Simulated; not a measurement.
C (P6_3/mmc), relaxed with r²SCAN (plane waves, PAW): a = b = 2.5123 Å, c = 12.3917 Å, α = β = 90.00°, γ = 120.00°.

- gap (eV) = 4.66
- B₀ by P(V) fit (GPa) = 451

### Question
The same phase is relaxed and computed with PBE in the same code. What are the cell and these values now?

### Answer
a = b = 2.5205 Å, c = 12.4289 Å, α = β = 90.00°, γ = 120.00°.

- gap (eV) = 4.42
- B₀ by P(V) fit (GPa) = 433

Not the usual ambient phase: C, P6_3/mmc (C on 4f, C on 4f, C on 4e). All cells were relaxed under the symmetry of their starts (and spin orders); stability against distortions was not tested throughout.

Potentials: the later of the program's two PAW sets.

The program is a plane-wave DFT code.
